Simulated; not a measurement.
InSe in space group C2/m (No. 12; In on 4i, Se on 4i) under volume change, DFT-r²SCAN+D4 with PAW potentials, shape and atoms relaxed at each volume.

```csv
V (Å³/atom),E − E(relaxed) (meV/atom),P (GPa),gap on the k-mesh (eV)
24.791,15.2,2.30,0.94
25.608,6.1,1.32,1.16
26.426,1.4,0.57,1.34
27.243,0.0,0.00,1.41
28.060,1.1,-0.41,1.49
28.878,4.0,-0.72,1.49
29.695,8.2,-0.92,1.49
```

Question: What does a third-order Birch–Murnaghan fit give for V₀, B₀ and B′?

Answer: V₀ = 27.25 Å³/atom, B₀ = 16.2 GPa, B′ = 9.0.

The first step of the workflow began from a Materials Project structure, measured or hypothetical; the Crystallography Open Database copy checked does not list it. It is none of the polytypes usual at ambient conditions (hexagonal β and ε, rhombohedral γ). The cell was relaxed with r²SCAN+D4 under the symmetry of its start; whether a distortion lowers the energy is not shown. Scalar-relativistic: spin–orbit coupling is off unless named, which matters more the heavier the elements.

Potentials: the later of the program's two PAW sets.
